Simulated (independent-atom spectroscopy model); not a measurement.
Model calculation of the angle-resolved photoelectron peak ratio of a uniform film on a substrate, with effective attenuation lengths from TPP-2M inelastic mean free paths (nominal band gaps) corrected for elastic scattering by the single-scattering albedo, Dirac-Hartree-Slater cross sections, magic-angle geometry in the dipole approximation. Angles are from the surface normal. Film Fe (7.28 g/cm³) on Si (2.33 g/cm³), photon energy 1253.6 eV, peaks Fe 2p3/2 (film) and Si 2s (substrate).

Attenuation lengths: 0.810 nm for the film peak in the film, 1.46 nm for the substrate peak in the film and 2.33 nm in the substrate.

Q: The model is R = R∞·[1 − exp(−d/(L_f cos θ))]/exp(−d/(L_s cos θ)), with L_f and L_s the lengths of the film and substrate peaks in the film, and R∞ = 6.485 the ratio of the two bulk signals. How thick is the film?

```tsv
emission angle (°)	film/substrate ratio
0	39.7
10	40.9
20	45.0
30	53.6
40	71.4
45	87.6
50	114
55	162
```

A: d = 2.7 nm. At normal emission 1 − exp(−d/L_f) = 0.964 and exp(−d/L_s) = 0.158, which gives R ≈ 39.7.
